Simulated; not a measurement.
According to DFT-PBEsol with PAW potentials, WO₃ in the hexagonal phase (P6/mmm; W on 3f, O on 6l, O on 3g) relaxes to a = 7.389 Å, c = 3.800 Å. W has 6 nearest neighbours from 1.90 Å (octahedral); O on 6l has 2 nearest neighbours from 1.90 Å (bent); O on 3g has 2 nearest neighbours from 1.90 Å (linear). Against the elements it lies at -2.13 eV/atom, with no fitted shifts.

The Kohn–Sham gap is 0.61 eV (indirect). The valence maximum lies at A and the conduction minimum at Γ. The screened hybrid HSE06 puts the gap at 1.73 eV. Gap from PBEsol with spin–orbit coupling: 0.55 eV. The electron mass is 0.16, 0.33, 0.33 mₑ (principal values).

An equation-of-state fit gives a bulk modulus of 184 GPa. The relaxed-ion elastic constants in GPa are C11 = 390, C12 = 91.4, C13 = 32.5, C33 = 596, C44 = 60.5. The elastic constants imply a Debye temperature near 572 K. Perturbation theory gives ε∞ = 7.35 (xx = yy), 8.46 (zz). Born charges are W +12.17, O -4.32 to -3.93 e. Bader charges are W +3.06, O -1.03 to -1.02 e.

The first step of the workflow began from a Materials Project structure, measured or hypothetical; the Crystallography Open Database files this formula in space group No. 191, but the cells were not matched. Its standing as an ambient phase is unchecked. The cell was relaxed with PBEsol under the symmetry of its start; its stability against distortions is not shown here. No spin polarisation was allowed. No Hubbard U is applied. The references are the lowest solids computed at this level, not always the standard phases (solids in place of the gases). Spin–orbit coupling is left out wherever it is not named.

Potentials: the later of the program's two PAW sets.
